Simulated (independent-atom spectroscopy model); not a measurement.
Calculated by the mixture rule from the Elam, Ravel and Sieber tables (narrow beam).

Question: What fraction of a narrow beam of 12.5 keV photons passes 0.020 mm of Th₃Co₃Sb₄ (density 10.099 g/cm³)?

Answer: The formula mass is 1360 g/mol (xraylib weights).

```tsv
element	atoms	mass fraction	μ/ρ (cm²/g)	product
Th	3	0.5118	96.62	49.45
Co	3	0.1300	101.8	13.23
Sb	4	0.3582	80.11	28.69
```

The sum is μ/ρ = 91.38 cm²/g, so μ = 922.9 cm⁻¹ and the transmission is exp(−μt) = 0.158.
